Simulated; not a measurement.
An input:

Input:
```yaml
crystal:
  lattice:
    - [6.0582225587, 0.0, 0.0]
    - [0.0, 3.0334164353, 0.0]
    - [0.0, 0.0, 4.5261636324]
  atoms:
    - { symbol: Ti, position: [0.6773958477, 0.25, 0.3780747758] }
    - { symbol: Ti, position: [0.3226041523, 0.75, 0.6219252242] }
    - { symbol: Ti, position: [0.8226041523, 0.75, 0.8780747758] }
    - { symbol: Ti, position: [0.1773958477, 0.25, 0.1219252242] }
    - { symbol: B, position: [0.5300220226, 0.25, 0.8997914198] }
    - { symbol: B, position: [0.4699779774, 0.75, 0.1002085802] }
    - { symbol: B, position: [0.9699779774, 0.75, 0.3997914198] }
    - { symbol: B, position: [0.0300220226, 0.25, 0.6002085802] }
kpoints:
  mp_grid: { grid: [7, 13, 9] }
basis: { xc_grid: 2 }
hamiltonian:
  xc: pbesol
  pseudopotentials: { kind: paw }
scf:
  occupations: { method: gaussian, width: 0.05 }
relax:
  f_tol: 0.002
  max_steps: 60
  cell: { stress_tol: 0.03 }
output: { eigenvalues: true }
```

How many symmetry operations and irreducible k-points will the run report?

8 operations, 140 of 819 k-points.

With a cutoff of 420 eV, how many plane waves at Γ?

1625.

It took roughly 2.2 core-minutes on shared server cores.

Space group Pnma. The workflow started from a Materials Project entry (that database holds measured and hypothetical structures alike); the Crystallography Open Database files this formula in space group No. 62, but the cells were not matched. Whether it is the stable phase at ambient conditions was not checked. Symmetry was held in the PBEsol relaxation; whether a distortion lowers the energy is not shown. The run is not spin-polarised.

Potentials: the later of the program's two PAW sets.

The program is a plane-wave DFT code.
